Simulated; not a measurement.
## Ca2Al9Pt3: do the settings matter for the field gradients?

This input was run with an electronic-structure code:

```yaml
crystal:
  lattice:
    - [6.55245, -3.80835, 0.0]
    - [6.55245, 3.80835, 0.0]
    - [0.0, 0.0, 9.4788]
  atoms:
    - { symbol: Ca, position: [0.00374, 0.67034, 0.25] }
    - { symbol: Ca, position: [0.99626, 0.32966, 0.75] }
    - { symbol: Ca, position: [0.67034, 0.00374, 0.75] }
    - { symbol: Ca, position: [0.32966, 0.99626, 0.25] }
    - { symbol: Al, position: [0.00019, 0.33499, 0.0756] }
    - { symbol: Al, position: [0.99981, 0.66501, 0.5756] }
    - { symbol: Al, position: [0.33499, 0.00019, 0.9244] }
    - { symbol: Al, position: [0.66501, 0.99981, 0.4244] }
    - { symbol: Al, position: [0.99981, 0.66501, 0.9244] }
    - { symbol: Al, position: [0.00019, 0.33499, 0.4244] }
    - { symbol: Al, position: [0.66501, 0.99981, 0.0756] }
    - { symbol: Al, position: [0.33499, 0.00019, 0.5756] }
    - { symbol: Al, position: [0.6598, 0.5454, 0.25] }
    - { symbol: Al, position: [0.3402, 0.4546, 0.75] }
    - { symbol: Al, position: [0.5454, 0.6598, 0.75] }
    - { symbol: Al, position: [0.4546, 0.3402, 0.25] }
    - { symbol: Al, position: [0.6673, 0.3327, 0.5566] }
    - { symbol: Al, position: [0.3327, 0.6673, 0.0566] }
    - { symbol: Al, position: [0.3327, 0.6673, 0.4434] }
    - { symbol: Al, position: [0.6673, 0.3327, 0.9434] }
    - { symbol: Al, position: [0.87, 0.13, 0.25] }
    - { symbol: Al, position: [0.13, 0.87, 0.75] }
    - { symbol: Pt, position: [0.32952, 0.32952, 0.0] }
    - { symbol: Pt, position: [0.67048, 0.67048, 0.5] }
    - { symbol: Pt, position: [0.67048, 0.67048, 0.0] }
    - { symbol: Pt, position: [0.32952, 0.32952, 0.5] }
    - { symbol: Pt, position: [0.0, 0.0, 0.0] }
    - { symbol: Pt, position: [0.0, 0.0, 0.5] }
kpoints:
  mp_grid: { grid: [5, 5, 4] }
scf:
  occupations: { method: cold, width: 0.1 }
hamiltonian:
  xc: pbe
  pseudopotentials: { kind: paw }
output:
  forces: true
  stress: true
  populations: true
  efg:
    quadrupole_moments_barn: { Ca: -0.0408, Al: 0.1466 }
    contact_densities: true
basis:
  ecutwfc: "40.4 Ry"
```

```sh
dft run input.yaml --threads 2 --pin off --max-ram 5120MiB --backend cpu --events-out ev --progress --plain --runs-dir out
```

It converged. Of its output the block on the nuclei alone is shown, without the SCF iterations, energies, forces and stress (one atom of each set):

```
--- PAW observables at the nuclei: V_zz in 10²¹ V/m², potentials from the cell's mean, atoms counted from 1 ---
  atom   1  Ca V_zz =    -0.138870   η = 0.5302   by run symmetry: allowed   C_q = +0.1370 MHz
            electrostatic potential = -2219.529162 V   contact ρ = 41253.195848 e/Å³
  atom   5  Al V_zz =    +1.936155   η = 0.2185   by run symmetry: allowed   C_q = +6.8632 MHz
            electrostatic potential = -1233.630699 V   contact ρ = 10084.527581 e/Å³
  atom  13  Al V_zz =    +1.565700   η = 0.7935   by run symmetry: allowed   C_q = +5.5501 MHz
            electrostatic potential = -1233.796152 V   contact ρ = 10085.058946 e/Å³
  atom  17  Al V_zz =    +3.126992   η = 0.1144   by run symmetry: allowed   C_q = +11.0845 MHz
            electrostatic potential = -1233.510120 V   contact ρ = 10084.788001 e/Å³
  atom  21  Al V_zz =    +1.478030   η = 0.9232   by run symmetry: allowed   C_q = +5.2393 MHz
            electrostatic potential = -1233.917598 V   contact ρ = 10084.935723 e/Å³
  atom  23  Pt V_zz =    +2.953407   η = 0.1909   by run symmetry: allowed
            electrostatic potential = -16113.241251 V   contact ρ = 12084640.896118 e/Å³
  atom  27  Pt V_zz =    +2.796178   η = 0.1590   by run symmetry: allowed
            electrostatic potential = -16113.264315 V   contact ρ = 12084633.466200 e/Å³
```

Task: Can these gradients be trusted, and how do they compare with a run on standard settings?

Result: As results of these settings, within the limits told below. Against the standard input the change is `scf.occupations.method`: fermi_dirac → cold; `scf.occupations.width`: 0.05 → 0.1; `basis.ecutwfc`: not typed → 40.4 Ry. A site carries the number of its first atom; V_zz in 10²¹ V/m².

```
site  V_zz standard  η standard  V_zz here  η here
  Ca          -0.14        0.57      -0.14    0.53
 Al5           1.92        0.22       1.94    0.22
Al13           1.56        0.80       1.57    0.79
Al17           3.11        0.11       3.13    0.11
Al21           1.48        0.93       1.48    0.92
Pt23           2.70        0.30       2.95    0.19
Pt27           2.63        0.21       2.80    0.16
```

The largest change of V_zz is on Pt23, from 2.70 to 2.95. In per cent, |V_zz| changes by +1 on Al, +6 to +9 on Pt (all sites that start above 2). SCF iterations: 8 and 8.

On the reference run: The run finds no gap above 0.1 eV (a metal, or nearly one), so the gradients can move by 10 % or more with the k-mesh. Spin–orbit coupling is left out, which by the program's warning shifts gradients at and beside heavy atoms such as Pt by some per cent, and by up to a factor of two.

Timing: of two timed runs behind this (inputs of 28 atoms), the shorter took 64 s of wall time and the longer 93 s, on 2 threads of Intel Xeon Platinum 8259CL (Skylake/Cascade Lake). The hosts were shared, and the program was a development build.
